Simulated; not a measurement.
The elements of this relaxed trial crystal are hidden behind letters.

```
lattice vectors (Å)
   0.0000    5.2176    5.2176
   5.2176    0.0000    5.2176
   5.2176    5.2176    0.0000
fractional positions
X 0.1250 0.1250 0.1250
X 0.6250 0.1250 0.1250
X 0.1250 0.1250 0.6250
X 0.1250 0.6250 0.1250
Z 0.5000 0.5000 0.5000
Z 0.7500 0.7500 0.7500
```

These are results of an electronic-structure code, DFT PBE, scalar-relativistic, plane waves, PAW, not measurements. Settings of the last relaxation (6-atom cell): 420 eV, 6×6×6 k points, Gaussian smearing of 0.10 eV, no spin polarisation.

- Space group: Fd-3m (No. 227)
- Conventional cell: a = 10.435 Å
- Volume per atom: 47.35 Å³
- Density: 5.56 g/cm³
- Formation energy: +0.26 eV/atom
- Gap on the 6×6×6 mesh of the 6-atom cell: 0 eV (a metal)

Energies are uncorrected and count from the elements' standard states at the same level.

**Question.** X is an s-block element of period 6 and Z is a d-block element of period 6. Which elements are they?

**Answer.** X = Ba, Z = Hg, so the formula is Ba2Hg, here in the cubic Laves (C15) type. Density times volume gives a mean mass of 5.56 × 47.35/1.6605 = 158.5 u per atom, and this set has 158.4 u. Among the elements that the hints allow, only these give it. Around Ba lie 6 Ba at 3.69 Å and 6 Hg at 4.33 Å; Hg is surrounded by 12 Ba at 4.33 Å and 4 Hg at 4.52 Å.

Spin–orbit coupling, which can matter for Hg, is left out. The cell is a metal run without spin; a magnetic state may lie lower. Symmetry constrained the relaxation, so the result can be a saddle point.

Wall-clock times with 6 atoms in the input, where recorded: PBE single point, 5.9 s; PBE cell relaxation (2 runs), 35 to 71 s each. They ran on one thread of Arm Neoverse V1. Launch command: `dft run input.yaml --threads 1 --pin off --max-ram 2048MiB --backend cpu --events-out ev --progress --plain --runs-dir out`. The times give a sense of scale, and aren't a controlled comparison. The hosts were shared, and the program was a development build.
